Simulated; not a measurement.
The relaxed structure here is a generated cell of Pd: the first start was made by placing the elements on the sites of a structure type, and the end was not matched to a known phase here, so it may be hypothetical. Known forms of Pd include space group No. 225.

A relaxed structure of Pd. Calculation: r2SCAN (plane waves to 500 eV, PAW, scalar-relativistic).

```
CELL_PARAMETERS angstrom
      2.75658     0.00000     0.00000
     -1.37829     2.38727     0.00000
      0.00000     0.00000     9.11357
ATOMIC_POSITIONS crystal
  Pd 0.00000 0.00000 0.00000
  Pd 0.00000 0.00000 0.50000
  Pd 0.33333 0.66667 0.25000
  Pd 0.66667 0.33333 0.75000
```

Q: Find the space group and the Wyckoff positions (tolerance 0.01 Å).

A: Space group P6₃/mmc (No. 194); a = b = 2.757 Å, c = 9.114 Å, α = β = 90.00°, γ = 120.00°

| atom | site | symmetry | x | y | z |
|---|---|---|---|---|---|
| Pd | 2a | -3m. | 0.0000 | 0.0000 | 0.0000 |
| Pd | 2c | -6m2 | 0.3333 | 0.6667 | 0.2500 |

This is the AFLOW prototype A_hP4_194_ac (A3', as in La).

Q: Give the shortest distances between elements (the closest pairs, up to four, under 3.6 Å).

A: Pd–Pd 2.76 Å.

```yaml
volume_per_atom: 14.99 Å³
band_gap: zero (metallic)
Density of states at the Fermi level: about 2.4 states/eV/atom (0.05 eV Fermi–Dirac broadening, 19×19×5 k-mesh)
```

The calculation was run without spin polarisation, so a magnetic state was not tested.

The run could not lose the symmetry of its start: the end is stationary, and may be a saddle point rather than a minimum.

All atoms sit on sites fixed by symmetry, so only the cell could relax.
